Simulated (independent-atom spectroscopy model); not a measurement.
Simulated ion backscattering from a thin film (Rutherford cross sections with L'Ecuyer screening, mean atomic weights, no energy loss or resonances); ideal resolution, and atoms about as light as the ion give no peak. Conditions: 1 MeV ⁴He ions, scattering angle 165°.

**Question.** Which composition gives this spectrum?

```
energy (keV)  relative intensity
         569                15.5
         897               100.0
```

In this model the signal per atom, relative to the largest, is 0.0518 for the peak at 569, 1.00 for the peak at 897.

A. Pm₂Si
B. Pm₂Si₃
C. Pm₃Si
D. PmSi₃

**Answer.** D. Assignments: 569 Si, 897 Pm. Intensity over signal per atom gives Si 15.5/0.0518 ≈ 300, Pm 100.0/1.00 ≈ 100, in the ratio 3 : 1.
